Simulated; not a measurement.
**Lattice energy of solid C4H8AsOPS2**

Level of theory: DFT PBE+D3(BJ), scalar-relativistic, plane waves, PAW.

Cutoff 420 eV; k points 4×4×2 on the computed 34-atom cell (Γ-centred); Gaussian smearing, width 0.02 eV; no spin polarisation.

The relaxed primitive cell holds 2 C4H8AsOPS2 (symmetry kept; residual pressure 0.00 GPa). Each molecule is also computed alone in a box with 9 Å or more between images, first as cut from the crystal, then relaxed.

```cif
data_structure
_symmetry_space_group_name_H-M 'P-1'
_symmetry_Int_Tables_number 2
_cell_length_a 6.4676
_cell_length_b 6.8111
_cell_length_c 10.3982
_cell_angle_alpha 71.456
_cell_angle_beta 78.215
_cell_angle_gamma 62.861
_cell_volume 385.51
loop_
_atom_site_label
_atom_site_type_symbol
_atom_site_symmetry_multiplicity
_atom_site_Wyckoff_symbol
_atom_site_fract_x
_atom_site_fract_y
_atom_site_fract_z
_atom_site_occupancy
H1 H 2 i 0.18426 0.49712 0.47109 1
H2 H 2 i 0.37369 0.21955 0.55683 1
H3 H 2 i 0.67101 0.18626 0.36884 1
H4 H 2 i 0.59110 0.45581 0.39555 1
H5 H 2 i 0.42192 0.84798 0.19832 1
H6 H 2 i 0.32369 0.86499 0.04497 1
H7 H 2 i 0.97400 0.05887 0.17634 1
H8 H 2 i 0.06141 0.83518 0.32833 1
P1 P 2 i 0.47065 0.48465 0.18430 1
As1 As 2 i 0.16670 0.39443 0.16436 1
C1 C 2 i 0.31851 0.33259 0.45599 1
C2 C 2 i 0.52592 0.35528 0.36461 1
C3 C 2 i 0.31952 0.79421 0.15581 1
C4 C 2 i 0.07039 0.87367 0.21707 1
S1 S 2 i 0.18568 0.19859 0.39074 1
S2 S 2 i 0.90273 0.75457 0.16761 1
O1 O 2 i 0.69413 0.40190 0.09618 1
```

The lattice energy is -1.378 eV (-133.0 kJ/mol) a molecule against the relaxed free molecules, without zero-point or thermal terms. Free molecules keep the site symmetry that they have in the crystal, and one conformer stands for all of a formula. The molecules are strained by 0.050 eV each in the crystal, which takes 192.8 Å³ a molecule. The gap on the mesh is 3.02 eV in the crystal and 3.57 eV between the free molecule's highest filled and lowest empty level.

Cost: 3 runs of about 13 core-minutes in all, on Arm Neoverse V1 (shared hosts).